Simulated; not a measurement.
Unnamed-code input:

Unnamed-code input:
```yaml
crystal:
  lattice:
    - [4.1791852735, 0.0, 0.0]
    - [-2.0895926367, 3.619280614, 0.0]
    - [0.0, 0.0, 11.7993843689]
  atoms:
    - { symbol: Y, position: [0.0, 0.0, 0.8290463445] }
    - { symbol: Y, position: [0.0, 0.0, 0.1709536555] }
    - { symbol: Ga, position: [0.3333333333, 0.6666666667, 0.9716525734] }
    - { symbol: Ga, position: [0.6666666667, 0.3333333333, 0.0283474266] }
    - { symbol: I, position: [0.6666666667, 0.3333333333, 0.6590468947] }
    - { symbol: I, position: [0.3333333333, 0.6666666667, 0.3409531053] }
kpoints:
  mp_grid: { grid: [11, 11, 4] }
  band_path:
    path:
      - [[0.0, 0.0, 0.0], [0.5, 0.0, 0.0], [0.3333333333, 0.3333333333, 0.0], [0.0, 0.0, 0.0], [0.0, 0.0, 0.5], [0.5, 0.0, 0.5], [0.3333333333, 0.3333333333, 0.5], [0.0, 0.0, 0.5]]  # Γ-M-K-Γ-A-L-H-A
      - [[0.5, 0.0, 0.5], [0.5, 0.0, 0.0]]  # L-M
      - [[0.3333333333, 0.3333333333, 0.5], [0.3333333333, 0.3333333333, 0.0]]  # H-K
    npoints: 12
hamiltonian:
  xc: r2scan
  pseudopotentials: { kind: paw }
scf:
  n_extra_bands: 12
  convergence: { dr2_threshold: 0.0000000001 }
  occupations: { method: gaussian, width: 0.05 }
checkpoint: { write: metal.run }
output:
  forces: true
  stress: true
  eigenvalues: true
  cutoff_correction: 700 eV
  dos:
    e_range: [-15.0, 12.0]
    de: 0.05
    nscf_kmesh: { grid: [17, 17, 6] }
    projected: { site_lists: { cell: [Ga, I, Y] } }
```

Output (shortened):

```
Pseudopotentials: kind: paw
Pseudopotential: Y, paw, valence charge 11
Pseudopotential: Ga, paw, valence charge 13
Pseudopotential: I, paw, valence charge 17
Functional definition: r2SCAN
Crystal: 6 atoms, lattice volume = 178.473 Å³
Basis set: ecut = 500 eV, 4573 PW (Γ), exchange–correlation on 128×128×360 points (64 copies of the dense FFT grid, shifted against one another)
Bands: 53, of which v1, the nominal top of the filled ones, is band 41 counted from 1 (40 counted from 0)
Symmetry: 12 space group operations
Space group: P-3m1 (ITA 164), of the structure as read, at distance tolerance 5.6e-5 Å
k-points: 58 of 484
PAW frozen core: Y, regenerated for the run's functional
PAW frozen core: Ga, regenerated for the run's functional
PAW frozen core: I, regenerated for the run's functional
Initial wavefunctions: pseudopotential atomic-orbital guess
Eigensolver: davidson
Functional: x = r2scan, c = r2scan; τ floored in thin density (d = 2e-4 eV/Å³)
SCF iter   1: F=—  HF=-30363.367068 eV  |F-HF|=—  |Δ(HF+E_count)|=         —  Δρ=6.57e-3  dr2=1.50e-1  dr2_τ=1.55e-2  ethr=1.77e-3  ⟨swp⟩=7.0  Hψ=13520  notcnv=0  defer=64
all-band conjugate gradients solve this SCF's bands
preconditioner: auto → LDOS
SCF iter   2: F=—  HF=-30363.445084 eV  |F-HF|=—  |Δ(HF+E_count)|=   7.80e-2  Δρ=5.83e-3  dr2=6.59e-2  dr2_τ=4.47e-3  ethr=1.83e-4  ⟨swp⟩=4.0  Hψ=6458  notcnv=0  defer=244
SCF iter   3: F=—  HF=-30363.409195 eV  |F-HF|=—  |Δ(HF+E_count)|=   3.59e-2  Δρ=1.80e-3  dr2=5.08e-3  dr2_τ=1.43e-4  ethr=8.04e-5  ⟨swp⟩=3.0  Hψ=4840  notcnv=0  defer=244
SCF iter   4: F=—  HF=-30363.407969 eV  |F-HF|=—  |Δ(HF+E_count)|=   1.23e-3  Δρ=4.19e-4  dr2=4.17e-4  dr2_τ=1.43e-5  ethr=6.20e-6  ⟨swp⟩=2.0  Hψ=4347  notcnv=0  defer=244
SCF iter   5: F=—  HF=-30363.408189 eV  |F-HF|=—  |Δ(HF+E_count)|=   2.20e-4  Δρ=1.16e-4  dr2=3.49e-5  dr2_τ=5.51e-7  ethr=5.09e-7  ⟨swp⟩=2.0  Hψ=4515  notcnv=0  defer=244
SCF iter   6: F=—  HF=-30363.408234 eV  |F-HF|=—  |Δ(HF+E_count)|=   4.49e-5  Δρ=7.05e-5  dr2=1.96e-5  dr2_τ=2.30e-7  ethr=4.25e-8  ⟨swp⟩=2.0  Hψ=5211  notcnv=0  defer=244
SCF iter   7: F=—  HF=-30363.408236 eV  |F-HF|=—  |Δ(HF+E_count)|=   2.82e-6  Δρ=2.66e-5  dr2=1.82e-6  dr2_τ=1.84e-8  ethr=2.39e-8  ⟨swp⟩=2.0  Hψ=5197  notcnv=0  defer=244
SCF iter   8: F=—  HF=-30363.408349 eV  |F-HF|=—  |Δ(HF+E_count)|=   1.13e-4  Δρ=1.26e-5  dr2=3.13e-7  dr2_τ=6.57e-9  ethr=2.22e-9  ⟨swp⟩=2.1  Hψ=5463  notcnv=0  defer=244
SCF iter  11: F=-30363.408350 eV  HF=-30363.408350 eV  |F-HF|=1.27e-10  |Δ(HF+E_count)|=   1.99e-9  Δρ=2.18e-7  dr2=6.27e-11  dr2_τ=7.48e-12  ethr=1.00e-12  ⟨swp⟩=12.0  Hψ=16908  notcnv=0
SCF 1 converged in 11 iterations: F = -30363.408350 eV  dr2 = 6.27e-11
NSCF: frozen V_eff on 111 k-points
NSCF: frozen V_eff on 180 k-points
SCF converged after 11 iterations
Free energy (F): -30363.408350 eV
Harris-Foulkes:  -30363.408350 eV  (|F-HF|=1.27e-10)
Internal energy: -30363.406254 eV  (E = F + TS)
E sigma→0 (E₀):  -30363.407302 eV
Entropy (-TS):   -0.002096 eV (-0.349 meV/atom)
Estimated correction to a cutoff of 700 eV: -0.008062 eV
Fermi energy:    8.786017 eV
--- Per-component energies (eV) ---
  E_band       = -1129.041229
  E_kinetic    = 1219.017007
  E_local      = -11008.726064  (includes V_loc(G=0)·N_el)
  E_nonlocal   = 765.159887
  E_hartree    = 5243.952697
  E_xc         = -706.256119
  E_vxc        = -847.422020  (∫ρ·V_xc dr)
  E_paw        = -19361.466812  (= ΣΔE_a)
  E_vpaw       = -1792.078817  (= ΣTr[D̂ρ^β])
  E_aug_tail   = -0.000146  (compensation charges beyond the density's cutoff)
  E_vtau       = 47.103951  (kinetic-family band-sum trace: ∫τ·v_τ [+ j·A + Jᵃ·Aᵃ] dr)
  E_ewald      = -6513.618763
  E_core_change = -1.467941  (= ΣΔE_core)
  E_smearing   = -0.002096  (= −TS)
  E_closure    = 0.000000  (closes the sum)
  Σ components = -30363.408350   (vs F -30363.408350, Δ=0.00e0)
  [band-id]    e_kinetic+e_local+e_nonlocal+2·e_hartree+e_vxc+e_vpaw+e_augmentation_tail+e_vtau = -1129.040808   (vs E_band -1129.041229, Δ=4.21e-4)
--- Forces (eV/Å), atoms counted from 1 ---
  atom   1  Y      0.00000000     0.00000000    -0.00077520
  atom   2  Y      0.00000000     0.00000000     0.00077520
  atom   3  Ga     0.00000000     0.00000000     0.00182319
  atom   4  Ga     0.00000000     0.00000000    -0.00182319
  atom   5  I      0.00000000     0.00000000    -0.00051359
  atom   6  I      0.00000000     0.00000000     0.00051359
  max |Σ_I F_I| component: 2.89e-18 eV/Å
--- Stress (GPa, compression-positive) ---
        0.005766       0.000000       0.000000
        0.000000       0.005766       0.000000
        0.000000       0.000000       0.000971
  P = ⅓ Tr σ = 0.0042 GPa (0.042 kbar)
  The stress holds the Pulay correction. Without it, at fixed plane waves, as pw.x and ABINIT print it: P = -0.0330 GPa
  The stress includes an estimate of the error left by incomplete SCF convergence (largest component  0.0000 GPa …
--- Band table (eV; the first three rows and the last of 58) ---
  k-point 0: bands = ["-38.1743", "-38.1743", "-38.1742", "-38.1742", "-38.1706", "-38.1705", "-38.1644", "-38.1644", "-38.1643", "-38.1643", "-36.0310", "-36.0283", "-15.4645", "-15.4018", "-15.3019", "-15.3019", "-15.2962", "-15.2962", "-6.4264", "-6.4264", "-6.3589", "-6.3589", "-6.2623", "-6.1119", "-6.0634", "-6.0634", "-6.0164", "-6.0164", "-5.6454", "-5.5080", "-1.0178", "3.7265", "3.9736", "5.7934", "5.7934", "5.8788", "5.8788", "6.4955", "8.3859", "8.3859", "8.7247", "9.9847", "9.9847", "10.4385", "10.4385", "10.7898", "11.2853", "11.2853", "11.3961", "11.5199", "12.9303", "12.9303", "13.3685"]
  k-point 1: bands = ["-38.1743", "-38.1743", "-38.1742", "-38.1742", "-38.1706", "-38.1705", "-38.1644", "-38.1644", "-38.1643", "-38.1643", "-36.0310", "-36.0283", "-15.4644", "-15.4018", "-15.3019", "-15.3019", "-15.2963", "-15.2963", "-6.4264", "-6.4264", "-6.3589", "-6.3589", "-6.2623", "-6.1119", "-6.0634", "-6.0634", "-6.0164", "-6.0164", "-5.6410", "-5.5129", "-1.0137", "3.4363", "4.4129", "5.8035", "5.8035", "5.8677", "5.8677", "6.2277", "8.3915", "8.3915", "8.8756", "9.9728", "9.9728", "10.4361", "10.4361", "10.7775", "11.2948", "11.2948", "11.3930", "11.5956", "12.9523", "12.9523", "13.0220"]
  k-point 2: bands = ["-38.1743", "-38.1743", "-38.1742", "-38.1742", "-38.1706", "-38.1705", "-38.1644", "-38.1644", "-38.1643", "-38.1643", "-36.0310", "-36.0283", "-15.4644", "-15.4018", "-15.3019", "-15.3019", "-15.2962", "-15.2962", "-6.4264", "-6.4264", "-6.3589", "-6.3589", "-6.2623", "-6.1119", "-6.0634", "-6.0634", "-6.0164", "-6.0164", "-5.6362", "-5.5181", "-1.0097", "3.2975", "4.7699", "5.8196", "5.8196", "5.8506", "5.8506", "5.9068", "8.3972", "8.3972", "9.0112", "9.9608", "9.9608", "10.4342", "10.4342", "10.7671", "11.3036", "11.3036", "11.3920", "11.6818", "12.7802", "12.9766", "12.9766"]
  k-point 57: bands = ["-38.1749", "-38.1748", "-38.1744", "-38.1743", "-38.1701", "-38.1700", "-38.1640", "-38.1640", "-38.1638", "-38.1638", "-36.0232", "-36.0207", "-15.4273", "-15.3958", "-15.3870", "-15.3739", "-15.3704", "-15.3632", "-6.5498", "-6.3940", "-6.3774", "-6.2575", "-6.2235", "-6.1922", "-6.1069", "-6.0102", "-6.0085", "-5.9047", "-5.1385", "-5.1247", "1.6626", "2.2208", "3.9342", "3.9513", "4.3446", "4.3687", "4.8455", "4.9071", "5.4996", "7.3663", "7.6007", "10.3674", "10.9116", "11.3001", "11.5172", "12.0201", "12.0903", "12.5336", "12.5480", "12.6856", "13.5866", "13.6925", "14.4748"]
  band table: 53 of 53 bands, residual norms ≤ 1.0e-3 eV
```

Cost: about 5 core-minutes (a rough figure) on shared cores.

The workflow started from a Materials Project entry (that database holds measured and hypothetical structures alike); the Crystallography Open Database copy checked does not list it. Its standing as an ambient phase is unchecked. Symmetry was held in the r²SCAN relaxation; its stability against distortions is not shown here. No spin polarisation was allowed. A crystal of weakly bound layers computed without a dispersion correction: the cell and the soft elastic constants depend strongly on that. Spin–orbit coupling is left out wherever it is not named.

Potentials: the later of the program's two PAW sets.

The unnamed code is a plane-wave DFT program.
